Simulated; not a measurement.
CuCl:
```
CELL_PARAMETERS angstrom
      0.00000     2.67871     2.67871
      2.67871     0.00000     2.67871
      2.67871     2.67871     0.00000
ATOMIC_POSITIONS crystal
  Cu 0.00000 0.00000 0.00000
  Cl 0.75000 0.75000 0.75000
```

Tensor components refer to the Cartesian frame of this cell.

Problem. Give the high-frequency dielectric tensor and the Born effective charge tensors of the independent atoms from DFPT, the unnamed program at the r²SCAN level (PAW).

Solution. 
ε∞:
```
4.50  0.00  0.00
0.00  4.50  0.00
0.00  0.00  4.50
```
Z* of atom 1 (Cu), rows: field, columns: displacement, in e:
```
1.03  0.00  0.00
0.00  1.03  0.00
0.00  0.00  1.03
```
Z* of atom 2 (Cl), rows: field, columns: displacement, in e:
```
-1.03   0.00   0.00
 0.00  -1.03   0.00
 0.00   0.00  -1.03
```

Static charges for comparison (Bader): Cu1 +0.64, Cl2 -0.64 e. Born charges measure polarisation by displacement and can exceed these by far.

Space group F-43m (zinc blende). The r²SCAN relaxation kept the symmetry of its start. The run is not spin-polarised.

Potentials: the earlier of the program's two PAW sets.
